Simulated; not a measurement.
One crystal and one scan (energy over volume and axial ratio) at two levels, PBEsol (plane waves to 420 eV, PAW, scalar-relativistic) and r2SCAN (plane waves to 500 eV, PAW, scalar-relativistic), each from its own relaxed cell and on its own mesh. The cell shown is that of PBEsol.

NaNbO3 (cubic perovskite)

```
CELL_PARAMETERS angstrom
      3.94425     0.00000     0.00000
      0.00000     3.94425     0.00000
      0.00000     0.00000     3.94425
ATOMIC_POSITIONS crystal
  Na 0.00000 0.00000 0.00000
  Nb 0.50000 0.50000 0.50000
  O  0.00000 0.50000 0.50000
  O  0.50000 0.50000 0.00000
  O  0.50000 0.00000 0.50000
```

Grid over V/V₀ and (c/a)/(c/a)₀, subscript 0 meaning the relaxed cell; the conventional c axis lies along z; no internal relaxation.

E stands for the smeared free energy. NaNbO3 is run without spin polarisation. NaNbO3 was relaxed with its symmetry unable to fall. This is a high-temperature form of NaNbO3. Percentages come from the unrounded values.

| quantity | PBEsol | r2SCAN | PBEsol − r2SCAN |
|---|---|---|---|
| Lattice constant a (Å) | 3.944 | 3.948 | -0.004 (-0.1 %) |
| Band gap of the relaxed cell, no spin-orbit coupling (eV) | 1.64 | 2.09 | -0.45 (-21 %) |
| Shear modulus C′ = (C11 − C12)/2 (fit, atoms clamped) (GPa) | 180 | 183 | -3 (-1 %) |

PBEsol gives the lower value for: band gap of the relaxed cell, no spin-orbit coupling. They agree on: lattice constant a (within 0.2 %); shear modulus C′ (within 1.5 %).

(A scan under strain: stresses follow from slopes of the energy per volume, elastic moduli from its curvatures.)
